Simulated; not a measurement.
Input and command of a plane-wave DFT calculation:

```yaml
crystal:
  lattice:
    - [0.0, 0.0, 5.4494874796]
    - [2.8858176518, -4.9983827942, 0.0]
    - [2.8858176517, 4.9983827943, 0.0]
  atoms:
    - { symbol: Si, position: [0.5139032859, 0.6666666667, 0.3333333333] }
    - { symbol: Si, position: [0.5139032859, 0.1666666667, 0.3333333333] }
    - { symbol: Si, position: [0.5139032859, 0.6666666667, 0.8333333333] }
    - { symbol: Al, position: [0.5139032859, 0.1666666667, 0.8333333333] }
    - { symbol: Si, position: [1.0139032859, 0.3333333333, 0.1666666667] }
    - { symbol: Si, position: [1.0139032859, 0.8333333333, 0.1666666667] }
    - { symbol: Si, position: [1.0139032859, 0.3333333333, 0.6666666667] }
    - { symbol: Al, position: [1.0139032859, 0.8333333333, 0.6666666667] }
    - { symbol: "N", position: [0.8660967141, 0.6666666667, 0.3333333333] }
    - { symbol: "N", position: [0.8660967141, 0.1666666667, 0.3333333333] }
    - { symbol: "N", position: [0.8660967141, 0.6666666667, 0.8333333333] }
    - { symbol: "N", position: [0.8660967141, 0.1666666667, 0.8333333333] }
    - { symbol: "N", position: [0.3660967141, 0.3333333333, 0.1666666667] }
    - { symbol: "N", position: [0.3660967141, 0.8333333333, 0.1666666667] }
    - { symbol: "N", position: [0.3660967141, 0.3333333333, 0.6666666667] }
    - { symbol: "N", position: [0.3660967141, 0.8333333333, 0.6666666667] }
basis:
  ecutwfc: 500
kpoints:
  mp_grid: { grid: [8, 6, 6] }
hamiltonian:
  xc: r2scan
scf:
  occupations: { method: gaussian, width: 0.1 }
output:
  forces: true
  stress: true
  eigenvalues: true
relax:
  adjacent_minimum: "off"
  f_tol: 0.015
  max_steps: 60
  cell: { stress_tol: 0.15 }
```

```bash
dft run input.yaml --threads 2 --pin off --max-ram 5120MiB --backend cpu --events-out ev --progress --plain --runs-dir out
```

Processor: Intel(R) Xeon(R) Platinum 8488C (Sapphire Rapids), 2 threads, on a host shared with other jobs.

Question: How long does it run, and how much memory does it take?

Answer: About 11 min on 2 threads of Intel(R) Xeon(R) Platinum 8488C (Sapphire Rapids), with other jobs on the host, peak memory 1.2 GiB. It solves 51 bands at 65 k points (the mesh reduced by symmetry) with about 4063 plane waves (on the last cell), in 143 SCF iterations over 20 ionic steps.
